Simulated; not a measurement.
W2CH2O2:
```
CELL_PARAMETERS angstrom
      2.97239     0.00000     0.00000
     -1.48620     2.57417     0.00000
      0.00000     0.00000    41.00000
ATOMIC_POSITIONS crystal
  H  0.00000 0.00000 0.40976
  O  0.00000 0.00000 0.43384
  W  0.66667 0.33333 0.46917
  C  0.00000 0.00000 0.50000
  W  0.33333 0.66667 0.53083
  O  0.00000 0.00000 0.56616
  H  0.00000 0.00000 0.59024
```
Free-standing layer in the xy plane with vacuum along z and no interaction between images.

Relaxed with PBE. Special points in fractions of this cell's reciprocal vectors: Γ (0.000, 0.000, 0.000); M (0.500, 0.000, 0.000); K (0.333, 0.333, 0.000).

Problem. List the band energies nearest the Fermi level at these points for DFT-PBE with spin–orbit coupling with PAW potentials.

Solution. In eV from the Fermi level; about four levels below and three above (degenerate sets whole), none deeper than 8.9 eV; points with the same levels are listed once.

```
k                    below                above
-  -----------------------  -------------------
Γ  -0.13 -0.13 -0.11 -0.11  0.06 0.06 0.89 0.89
M  -4.59 -4.59 -0.30 -0.30  1.28 1.28 1.58 1.58
K  -2.02 -2.02 -1.71 -1.71  0.32 0.32 0.86 0.86
```

Space group P-3m1 (M2XT2 MXene (hcp sites)-type). The layer was typed in or built on a layer type; whether it exists free-standing was not checked. The PBE relaxation kept the symmetry of its start; whether a distortion lowers the energy is not shown. No spin polarisation was allowed. No Hubbard U is applied.

Potentials: the later of the program's two PAW sets.
